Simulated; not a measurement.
Input file for the program:

Input:
```yaml
crystal:
  lattice:
    - [4.0722845789, 0.0, 0.0]
    - [0.0, 4.0722845789, 0.0]
    - [0.0, 0.0, 4.0722845789]
  atoms:
    - { symbol: V, position: [0.231982138, 0.231982138, 0.231982138] }
    - { symbol: V, position: [0.768017862, 0.768017862, 0.231982138] }
    - { symbol: V, position: [0.231982138, 0.768017862, 0.768017862] }
    - { symbol: V, position: [0.768017862, 0.231982138, 0.768017862] }
    - { symbol: N, position: [0.260284768, 0.260284768, 0.739715232] }
    - { symbol: N, position: [0.739715232, 0.739715232, 0.739715232] }
    - { symbol: N, position: [0.260284768, 0.739715232, 0.260284768] }
    - { symbol: N, position: [0.739715232, 0.260284768, 0.260284768] }
kpoints:
  mp_grid: { grid: [10, 10, 10] }
hamiltonian:
  xc: pbesol
  pseudopotentials: { paw: { folder: ./paw }, kind: paw }
scf:
  occupations: { method: fermi_dirac, width: 0.1 }
phonons:
  method: dfpt
  response_accuracy: low
  eigenvectors: true
  rigid_motions: translations
```

Output (shortened):

```
Pseudopotential: V, paw, valence charge 13
Pseudopotential: N, paw, valence charge 5
Functional definition: PBEsol
Crystal: 8 atoms, lattice volume = 67.533 Å³
Basis set: ecut = 420 eV, 1357 PW (Γ), exchange–correlation on 60×60×60 points (8 copies of the dense FFT grid, shifted against one another)
Bands: 44, of which v1, the nominal top of the filled ones, is band 36 counted from 1 (35 counted from 0)
Symmetry: 24 space group operations
k-points: 282 of 1000 (irreducible under 2 space group operations, time reversal used)
SCF iter   1: F=—  HF=-13065.435763 eV  |F-HF|=—  |Δ(HF+E_count)|=         —  Δρ=6.89e-2  dr2=3.82e0  ethr=3.10e-3  ⟨swp⟩=4.3  Hψ=40090  notcnv=0
preconditioner: auto → Kerker (q_TF=auto, 2.758 Å⁻¹)
SCF iter   2: F=—  HF=-13064.793401 eV  |F-HF|=—  |Δ(HF+E_count)|=   6.42e-1  Δρ=3.01e-2  dr2=7.55e-1  ethr=3.10e-3  ⟨swp⟩=2.8  Hψ=22197  notcnv=0
SCF iter   3: F=—  HF=-13064.675359 eV  |F-HF|=—  |Δ(HF+E_count)|=   1.18e-1  Δρ=1.24e-2  dr2=1.62e-1  ethr=1.05e-3  ⟨swp⟩=2.1  Hψ=19033  notcnv=0
SCF iter   4: F=—  HF=-13064.631927 eV  |F-HF|=—  |Δ(HF+E_count)|=   4.34e-2  Δρ=2.28e-3  dr2=6.36e-3  ethr=2.25e-4  ⟨swp⟩=2.0  Hψ=19056  notcnv=0
SCF iter   5: F=—  HF=-13064.630632 eV  |F-HF|=—  |Δ(HF+E_count)|=   1.29e-3  Δρ=8.80e-4  dr2=4.76e-4  ethr=8.83e-6  ⟨swp⟩=2.0  Hψ=17806  notcnv=0
SCF iter   6: F=—  HF=-13064.630487 eV  |F-HF|=—  |Δ(HF+E_count)|=   1.45e-4  Δρ=2.02e-4  dr2=3.81e-5  ethr=6.61e-7  ⟨swp⟩=3.0  Hψ=27131  notcnv=0
SCF iter   7: F=—  HF=-13064.630484 eV  |F-HF|=—  |Δ(HF+E_count)|=   2.41e-6  Δρ=5.18e-5  dr2=2.13e-6  ethr=5.30e-8  ⟨swp⟩=2.0  Hψ=16965  notcnv=0
SCF iter   8: F=—  HF=-13064.630484 eV  |F-HF|=—  |Δ(HF+E_count)|=   2.08e-7  Δρ=9.53e-6  dr2=7.79e-8  ethr=2.95e-9  ⟨swp⟩=2.0  Hψ=16750  notcnv=0
SCF iter  12: F=-13064.630484 eV  HF=-13064.630484 eV  |F-HF|=3.64e-12  |Δ(HF+E_count)|=  1.27e-11  Δρ=9.45e-8  dr2=5.57e-12  ethr=1.00e-12  ⟨swp⟩=5.0  Hψ=52582  notcnv=0
SCF 1 converged in 12 iterations: F = -13064.630484 eV  dr2 = 5.57e-12
DFPT response loops at Γ: preconditioner auto → Kerker (q_TF=auto, 2.758 Å⁻¹) (partly filled bands, converged f_vac=0.000) …
SCF converged after 12 iterations
Free energy (F): -13064.630484 eV
Harris-Foulkes:  -13064.630484 eV  (|F-HF|=3.64e-12)
Internal energy: -13064.458542 eV  (E = F + TS)
E sigma→0 (E₀):  -13064.544513 eV
Entropy (-TS):   -0.171943 eV (-21.493 meV/atom)
Fermi energy:    18.893023 eV
--- Per-component energies (eV) ---
  E_band       = -367.831482
  E_kinetic    = 1710.431904
  E_local      = -4044.284098  (includes V_loc(G=0)·N_el)
  E_nonlocal   = 470.878177
  E_hartree    = 1657.491848
  E_xc         = -698.925537
  E_vxc        = -889.125049  (∫ρ·V_xc dr)
  E_paw        = -4889.884995  (= ΣΔE_a)
  E_vpaw       = -930.723187  (= ΣTr[D̂ρ^β])
  E_aug_tail   = 0.007028  (compensation charges beyond the density's cutoff)
  E_ewald      = -7270.883980
  E_core_change = 0.711113  (= ΣΔE_core)
  E_smearing   = -0.171943  (= −TS)
  E_closure    = 0.000000  (closes the sum)
  Σ components = -13064.630484   (vs F -13064.630484, Δ=0.00e0)
  [band-id]    e_kinetic+e_local+e_nonlocal+2·e_hartree+e_vxc+e_vpaw+e_augmentation_tail = -367.831528   (vs E_band -367.831482, Δ=-4.68e-5)
--- Band table (eV; the first three rows and the last of 282) ---
  k-point 0: bands = ["-46.0850", "-45.9465", "-45.9465", "-45.9465", "-20.3410", "-20.2895", "-20.2895", "-20.0000", "-20.0000", "-20.0000", "-19.9583", "-19.9583", "-19.9583", "-19.7666", "-19.7666", "-19.7666", "0.9422", "2.8328", "2.8328", "2.8328", …
  k-point 1: bands = ["-46.0822", "-45.9493", "-45.9465", "-45.9465", "-20.3347", "-20.2827", "-20.2808", "-20.0069", "-20.0069", "-20.0056", "-19.9652", "-19.9498", "-19.9498", "-19.7794", "-19.7694", "-19.7694", "1.0143", "2.8313", "2.8768", "2.8768", …
  k-point 2: bands = ["-46.0742", "-45.9573", "-45.9464", "-45.9464", "-20.3175", "-20.2633", "-20.2553", "-20.0211", "-20.0198", "-20.0198", "-19.9851", "-19.9321", "-19.9321", "-19.8157", "-19.7775", "-19.7775", "1.2204", "2.8113", "2.9956", "2.9956", …
  k-point 281: bands = ["-45.9990", "-45.9743", "-45.9743", "-45.9743", "-20.4204", "-20.3882", "-20.3882", "-20.3882", "-19.8657", "-19.8657", "-19.8268", "-19.8268", "-19.8268", "-19.8050", "-19.8050", "-19.8050", "3.8077", "3.8638", "3.8638", "3.8638", …
--- Phonons (Γ-DFPT): 2 representative perturbations + reference, on 282 of 1000 k-points (Σ response iterations 6) ---
  ASR residual: 9.630e-4 → 0.000e0 eV/Å²; symmetrization residual: 9.339e-6 eV/Å²
  ASR residual per site (eV/Å²): 9.63e-4 9.63e-4 9.63e-4 9.63e-4 1.55e-5 1.55e-5 1.55e-5 1.55e-5
  Γ frequencies (cm⁻¹): 0.00 0.00 0.00 137.32 137.32 137.32 145.78 145.78 145.78 203.64 203.64 242.67 417.30 417.30 417.30 510.80 510.80 510.80 543.18 543.18 543.18 560.68 560.68 606.02
  non-analytic LO–TO correction: not included (Born effective charges unavailable; polar crystals: no LO–TO splitting at Γ)
```

Cost: very roughly 5 core-minutes on shared cores.

Space group P-43m. The start of the workflow was typed in or built on a structure type; neither database checked (COD, Materials Project) lists it. It is not the phase usual at ambient conditions (space group No. 225). The cell was relaxed with PBEsol under the symmetry of its start; of distortions, only those at the zone centre were tested. No spin polarisation was allowed. As this level gives no gap, phonon frequencies hold no LO–TO term and depend on the k-mesh and smearing (Fermi–Dirac, 0.1 eV here).

Potentials: the earlier of the program's two PAW sets. The files were generated under PBE; for other functionals the program regenerates the frozen cores, and for LDA and PBEsol the local potential too.

The program is a plane-wave DFT code.
